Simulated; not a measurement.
Os with Ru: from mixing energies to a miscibility estimate

Computed with DFT PBE, scalar-relativistic, plane waves, PAW. (420 eV cutoff, 8×12×12 k-mesh, Gaussian smearing of 0.10 eV, no spin polarisation)

The relaxed crystal:

```yaml
crystal:
  lattice:
    - [0.00000, 0.00000, -4.34595]
    - [-4.13144, -2.38529, 0.00000]
    - [0.00000, 4.77057, 0.00000]
  atoms:
    - { symbol: Os, position: [0.75000, 0.66667, 0.66667] }
    - { symbol: Os, position: [0.75000, 0.00000, 0.33333] }
    - { symbol: Os, position: [0.75000, 0.33333, 0.00000] }
    - { symbol: Os, position: [0.25000, 0.33333, 0.33333] }
    - { symbol: Os, position: [0.25000, 0.66667, 0.00000] }
    - { symbol: Os, position: [0.25000, 0.00000, 0.66667] }
```

Ru takes some of the 6 Os sites (atoms counted from 1 above); cell and atoms relax within the symmetry of each ordered start. Mixing energies are taken at zero smearing, per mixed site, over the two end members in this structure (P6_3/mmc (194); 14.28 and 13.77 Å³/atom), which needn't be the usual structure of either.

Spin–orbit coupling is left out, which can shift energies with elements as heavy as these.

The lowest cell of each fraction:

```csv
x(Ru),sites with Ru,ΔH (meV/site)
0.167,1,-7.4
0.333,3 6,-12.7
0.500,3 4 6,-13.6
0.833,2 3 4 5 6,-7.6
```

**Question.** Read these as a regular solution, ΔH = Ω x(1 − x). What Ω does each fraction give, and does one Ω describe them?

**Answer.**
```json
{"x(Ru)": "0.167", "x(1 − x)": "0.1389", "Ω (meV)": "-53", "ideal entropy (k_B/site)": "0.451"}
{"x(Ru)": "0.333", "x(1 − x)": "0.2222", "Ω (meV)": "-57", "ideal entropy (k_B/site)": "0.637"}
{"x(Ru)": "0.500", "x(1 − x)": "0.2500", "Ω (meV)": "-55", "ideal entropy (k_B/site)": "0.693"}
{"x(Ru)": "0.833", "x(1 − x)": "0.1389", "Ω (meV)": "-55", "ideal entropy (k_B/site)": "0.451"}
```

A least-squares fit gives Ω = -55 meV. The values lie close, so the parabola is a fair summary.

**Question.** What does that say about mixing at finite temperature?

**Answer.** ΔH < 0 at all fractions computed: these ordered cells lie below the end members, which points to ordering rather than separation on cooling, though a random alloy needn't have ΔH < 0. The scale |Ω|/2k_B = 320 K shows how far up ordering could reach in mean field, but these are already ordered cells, so a random alloy would lie higher. The estimate takes small ordered cells for a random alloy and leaves out vibrations, short-range order, melting and other structures, so it gives a scale, not a phase diagram.

Cost: 7 runs of about 19 core-minutes in all, on Intel Xeon Platinum 8488C (Sapphire Rapids) (shared hosts).